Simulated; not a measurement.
Given:

AlAs (zinc blende, F-43m), a = 5.6779 Å, b = 5.6779 Å, c = 5.6779 Å, α = 90.00°, β = 90.00°, γ = 90.00°; the cell used has 2 atoms.

This is the r²SCAN-relaxed structure.

Task: All from plane-wave PAW r²SCAN, unless another level is named. Give the hole effective mass, band 3 of 3 at the edge.

Result: 0.14 along [100], 0.11 along [110], 0.10 along [111] (mₑ).

Task: Predict the electron effective mass with spin–orbit coupling.

Result: 0.24, 0.24, 0.82 mₑ (principal values).

Task: What about the conduction-band minimum?

Result: at X (3 equivalent valleys).

The r²SCAN relaxation kept the symmetry of its start; phonons on a q-mesh show no instability. Spin–orbit coupling is left out wherever it is not named.

Potentials: the later of the program's two PAW sets.

Edges and masses are those of Kohn–Sham bands, whose gap is no quasiparticle gap.
